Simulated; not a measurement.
BaCl2O8: pressure against volume

BaCl2O8, Fddd, a = 7.508 Å, b = 11.829 Å, c = 14.676 Å. The structure is a COD entry; whether it is the stable form wasn't checked. The program: PBE, PAW, 420 eV, Γ-centred 4×4×4 mesh on 22 atoms, Gaussian smearing 0.02 eV; no spin polarisation. Shape and atoms are relaxed at each volume; pressure is positive in compression.

```
V (Å³/atom) P (GPa)
     13.034        ?
     13.478     3.82
     13.923     2.24
     14.367     0.99
     14.812     0.01
     15.256    -0.75
     15.700    -1.32
     16.293    -1.82
```

Question: Take V0 = 14.812 Å³/atom, count pressures from its P0 = 0.01 GPa, fit the third-order Birch–Murnaghan form to the other rows, and predict the missing pressure.

Answer: With the Eulerian strain f = ½[(V0/V)^(2/3) − 1] and y = (P − P0)/[3f(1 + 2f)^(5/2)], the form is the line y = B0 + 1.5 B0 (B0′ − 4) f. Rows (f, y): 0.03247, 33.4; 0.02106, 31.8; 0.01027, 30.2; -0.00975, 27.3; -0.01904, 25.7; -0.03078, 23.2. Means f = 0.0007050, y = 28.600; Σ(Δf)² = 0.003005, ΣΔfΔy = 0.4738; the slope is their ratio. y = 28.49 + 157.6 f GPa, so B0 = 28.5 GPa and B0′ = 4 + 2 × (157.6)/(3 × 28.49) = 7.69. At V = 13.034, f = 0.04450, y = 35.50 and P = 5.88 GPa. The run gave 5.77 GPa, so the fit is 0.11 GPa too high, 1.4 % of the span of the series, against an rms of 0.02 GPa on the fitted rows. The row lies outside the fitted range. The points of y bend away from a line: a fourth-order term fitted to them gives P = 5.73 GPa at this row's volume (the line 5.88, the run 5.77).

Cost: 8 runs of about 51 core-minutes in all, on Arm Neoverse V1 (shared hosts).